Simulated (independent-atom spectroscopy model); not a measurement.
Calculated: angle-resolved photoelectron peak ratio of a uniform film on a substrate, with effective attenuation lengths from TPP-2M inelastic mean free paths (nominal band gaps) corrected for elastic scattering by the single-scattering albedo, Dirac-Hartree-Slater cross sections, magic-angle geometry in the dipole approximation. Angles are from the surface normal. Film LiF (2.35 g/cm³) on SiO₂ (2.2 g/cm³), photon energy 1486.7 eV, peaks F 1s (film) and O 1s (substrate).

Attenuation lengths: 3.07 nm for the film peak in the film, 3.56 nm for the substrate peak in the film and 2.59 nm in the substrate.

Q: The model is R = R∞·[1 − exp(−d/(L_f cos θ))]/exp(−d/(L_s cos θ)), with L_f and L_s the lengths of the film and substrate peaks in the film, and R∞ = 2.227 the ratio of the two bulk signals. How thick is the film?

```csv
emission angle (°),film/substrate ratio
0,1.11
10,1.13
20,1.19
30,1.31
40,1.52
45,1.68
50,1.90
55,2.20
```

A: d = 1.3 nm. At normal emission 1 − exp(−d/L_f) = 0.345 and exp(−d/L_s) = 0.694, which gives R ≈ 1.11.
